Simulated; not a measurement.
Mg$_{2}$NF:
Space group I4₁/amd, origin choice 1 (No. 141); a = 4.1870 Å, b = 4.1870 Å, c = 10.0272 Å, α = 90.00°, β = 90.00°, γ = 90.00°

```json
[
 {"atom": "Mg", "site": "8e", "symmetry": "2mm.", "x": "0.0000", "y": "0.0000", "z": "0.2133"},
 {"atom": "N", "site": "4a", "symmetry": "-4m2", "x": "0.0000", "y": "0.0000", "z": "0.0000"},
 {"atom": "F", "site": "4b", "symmetry": "-4m2", "x": "0.0000", "y": "0.0000", "z": "0.5000"}
]
```
(The calculation used a cell of 8 atoms; values per cell refer to that cell.)

Relaxed at zero pressure with DFT-PBEsol with PAW potentials.

The volume is raised by 9 % and shape and atoms relax at that volume. What pressure results, and how do the axes share the change?

-7.5 GPa; a 1.8 %, b 1.8 %, c 5.2 %; the energy rises by 25 meV/atom.

The gap sampled on the k-mesh is 2.19 eV before. And after?

1.85 eV.

Give the new structure.


Space group I4₁/amd, origin choice 1 (No. 141); a = 4.262 Å, b = 4.262 Å, c = 10.551 Å, α = 90.00°, β = 90.00°, γ = 90.00°

```json
[
 {"atom": "Mg", "site": "8e", "symmetry": "2mm.", "x": "0.0000", "y": "0.0000", "z": "0.2096"},
 {"atom": "N", "site": "4a", "symmetry": "-4m2", "x": "0.0000", "y": "0.0000", "z": "0.0000"},
 {"atom": "F", "site": "4b", "symmetry": "-4m2", "x": "0.0000", "y": "0.0000", "z": "0.5000"}
]
```

The phase is kept; no other phase was compared at this pressure.

Space group I4_1/amd. The workflow started from a Materials Project entry (that database holds measured and hypothetical structures alike); the Crystallography Open Database files this formula in space group No. 141, but the cells were not matched. Whether it is the stable phase at ambient conditions was not checked. The PBEsol relaxation kept the symmetry of its start; whether a distortion lowers the energy is not shown.

Potentials: the later of the program's two PAW sets.
